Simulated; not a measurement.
Values for one crystal, relaxed and computed with DFT-LDA with PAW potentials; other levels are named.

- Volume per atom = 13.81 Å³
- Band gap = 5.17 eV (indirect)
- Electron effective mass with spin–orbit coupling = 0.68 mₑ (isotropic)
- Bulk modulus (Birch–Murnaghan fit) = 17.1 GPa
- Young's modulus = 14.8 GPa
- Conduction-band minimum = at Γ
- Valence-band maximum = at H

Task: Which compound is it?
A. GeF4, I-43m (Ge on 2a, F on 8c)
B. ZnF2, rutile
C. KMgF3, cubic perovskite
D. CaF2, fluorite

Result: A, GeF4, I-43m (Ge on 2a, F on 8c)

The workflow started from a Materials Project entry (that database holds measured and hypothetical structures alike); the Crystallography Open Database files this formula in space group No. 217, but the cells were not matched. Its standing as an ambient phase is unchecked. The LDA relaxation kept the symmetry of its start; whether a distortion lowers the energy is not shown. A crystal of weakly bound molecules computed without a dispersion correction: the cell and the soft elastic constants depend strongly on that. Spin–orbit coupling is left out wherever it is not named.

Potentials: the later of the program's two PAW sets.
